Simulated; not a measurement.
# HfS3: Zr on the Hf sites

Computed with DFT r2SCAN, scalar-relativistic, plane waves, PAW. (500 eV cutoff, 6×6×4 k-mesh, Gaussian smearing of 0.02 eV, no spin polarisation)

Starting point, cell and atoms relaxed:

```yaml
crystal:
  lattice:
    - [-5.14253, 3.60870, -0.00337]
    - [-5.14253, -3.60870, -0.00337]
    - [-1.20192, 0.00000, 9.14743]
  atoms:
    - { symbol: Hf, position: [0.73248, 0.98248, 0.65079] }
    - { symbol: Hf, position: [0.23248, 0.48248, 0.65079] }
    - { symbol: Hf, position: [0.26752, 0.01752, 0.34921] }
    - { symbol: Hf, position: [0.76752, 0.51752, 0.34921] }
    - { symbol: S, position: [0.43648, 0.68648, 0.17922] }
    - { symbol: S, position: [0.93648, 0.18648, 0.17922] }
    - { symbol: S, position: [0.56352, 0.31352, 0.82078] }
    - { symbol: S, position: [0.06352, 0.81352, 0.82078] }
    - { symbol: S, position: [0.50602, 0.25602, 0.44837] }
    - { symbol: S, position: [0.00602, 0.75602, 0.44837] }
    - { symbol: S, position: [0.49398, 0.74398, 0.55163] }
    - { symbol: S, position: [0.99398, 0.24398, 0.55163] }
    - { symbol: S, position: [0.36157, 0.11157, 0.82055] }
    - { symbol: S, position: [0.86157, 0.61157, 0.82055] }
    - { symbol: S, position: [0.63843, 0.88843, 0.17945] }
    - { symbol: S, position: [0.13843, 0.38843, 0.17945] }
```

Zr takes some of the 4 Hf sites (atoms counted from 1 in the order above); cell and atoms are relaxed within the symmetry of each ordered start. The mixing energy is per mixed site over the two end members in this structure and cell, which needn't be the stable phases, so a gain doesn't show that the mixture is stable. These are small ordered cells, not random alloys. Gaps are generalised Kohn–Sham gaps, read on the k-mesh where the zone wasn't searched.

Spin-orbit coupling is left out, which matters for the bands and energies of heavy elements.

End members: HfS3 at 21.22 Å³/atom and ZrS3 at 21.69 Å³/atom.

Task: Do Hf and Zr mix with a gain or a cost in energy here?

Result: Nearly ideally: 0.4 meV/site at x = 0.250 (sites 1), 1.9 meV/site at x = 0.500 (sites 1 2).

Task: How well does Vegard's rule hold for the volume?

Result: The excess over the straight line is -0.04 % at x = 0.250, -0.04 % at x = 0.500.

Task: The end members' gaps are 1.48 and 1.50 eV. How does the gap bow?

Result: 1.47 eV at x = 0.250 (-0.01 eV from the line), 1.46 eV at x = 0.500 (-0.03 eV from the line).

Cost: 4 runs of about 65 core-minutes in all, on AMD EPYC 7R43 (Zen 3) (shared hosts).